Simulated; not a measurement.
Starting cell, PbI$_{2}$ (CdI2 type):

```
CELL_PARAMETERS angstrom
      4.43966     0.00000     0.00000
     -2.21983     3.84486     0.00000
      0.00000     0.00000     6.74199
ATOMIC_POSITIONS crystal
  Pb 0.00000 0.00000 0.00000
  I  0.33333 0.66667 0.28024
  I  0.66667 0.33333 0.71976
```

Scan: atom 3 (I, nearest neighbour Pb at 3.184 Å; its periodic images, 4.4 Å or more away, move with it) is displaced along Cartesian x, direction (1.000, 0.000, 0.000) in Cartesian axes, by s. The other atoms stay.

All values below come from PBEsol-D3(BJ) (plane waves to 420 eV, PAW, scalar-relativistic). k mesh 7×7×4 (Γ-centred), Fermi-Dirac smearing 0.05 eV. Energies are smeared free energies. F⊥ is the part of the force across the line. PbI2 was relaxed with its symmetry unable to fall. Spin-orbit coupling is left out, though I and Pb are heavy. The PAW data are the program's earlier set. The zero of ΔE is the undisplaced structure.

Problem. Predict the ΔE (eV/cell) and |F⊥| (eV/Å) at s (Å) = -0.960, -0.576, -0.192, 0.192, 0.384, 0.576, 0.768, 0.960.

Solution. 
| s (Å) | ΔE (eV/cell) | |F⊥| (eV/Å) |
|---|---|---|
| -0.960 | 0.995 | 2.720 |
| -0.576 | 0.352 | 0.916 |
| -0.192 | 0.038 | 0.097 |
| 0.192 | 0.038 | 0.097 |
| 0.384 | 0.155 | 0.396 |
| 0.576 | 0.352 | 0.916 |
| 0.768 | 0.632 | 1.682 |
| 0.960 | 0.995 | 2.720 |

(A displaced cell: forces are minus the slopes of the energy, force constants its curvatures, and phonons follow from these.)
